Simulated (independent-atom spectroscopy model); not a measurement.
**Ion backscattering of CsTiMnOF₅**

Material: CsTiMnOF₅, density 3.794 g/cm³ (from a DFT-relaxed cell). Simulated ion backscattering from a thin film (Rutherford cross sections with L'Ecuyer screening, mean atomic weights, no energy loss or resonances); ideal resolution, and atoms about as light as the ion give no peak.

Conditions: 2 MeV ⁴He ions, scattering angle 150°.

```
energy (keV)  assignment  relative intensity  kinematic factor  cross section (b/sr)
         770           O                 1.9            0.3848                0.0850
         900           F                12.5            0.4498                 0.111
        1463          Ti                15.9            0.7314                 0.709
        1523          Mn                20.6            0.7615                 0.918
        1787          Cs               100.0            0.8937                  4.45
```

Q: How do the shares of the listed intensity compare with the atomic fractions?

A: Cs: 66.2 % of the intensity, 11.1 % of the atoms; Mn: 13.7 % of the intensity, 11.1 % of the atoms; Ti: 10.6 % of the intensity, 11.1 % of the atoms; F: 8.3 % of the intensity, 55.6 % of the atoms; O: 1.3 % of the intensity, 11.1 % of the atoms. The Rutherford cross section grows roughly as Z².
